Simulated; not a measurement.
BaF$_{2}$ (fluorite, Fm-3m) at seven volumes, PBEsol (plane waves, PAW), scaled uniformly. One row is withheld.

```
V (Å³/atom)  P (GPa)  gap on the k-mesh (eV)
-----------  -------  ----------------------
17.530          7.29                    7.21
18.108          4.42                    7.08
18.686             ?                       ?
19.263         -0.01                    6.83
19.841         -1.70                    6.70
20.419         -3.13                    6.58
20.997         -4.32                    6.47
```

Problem. Fit the shown pressures and predict the withheld one.

Solution. Third-order Birch–Murnaghan: P = (3/2)B₀(x^(7/2) − x^(5/2))[1 + (3/4)(B′ − 4)(x − 1)] with x = (V₀/V)^(2/3). Least squares on the six rows gives V₀ = 19.261 Å³/atom, B₀ = 61.65 GPa, B′ = 4.83. At V = 18.686, x = 1.0204 and P = 2.01 GPa. The run itself gave 2.01 GPa.

Problem. Do the same for the gap.

Solution. A parabola in y = ln(V/V₀) gives E_g = 6.83 + (-4.1)y + (0)y² eV; at y = -0.0303 that is 6.95 eV. The run gave 6.95 eV.

The PBEsol relaxation kept the symmetry of its start. Spin–orbit coupling is left out wherever it is not named.

Potentials: the earlier of the program's two PAW sets. The files were generated under PBE; for other functionals the program regenerates the frozen cores, and for LDA and PBEsol the local potential too.
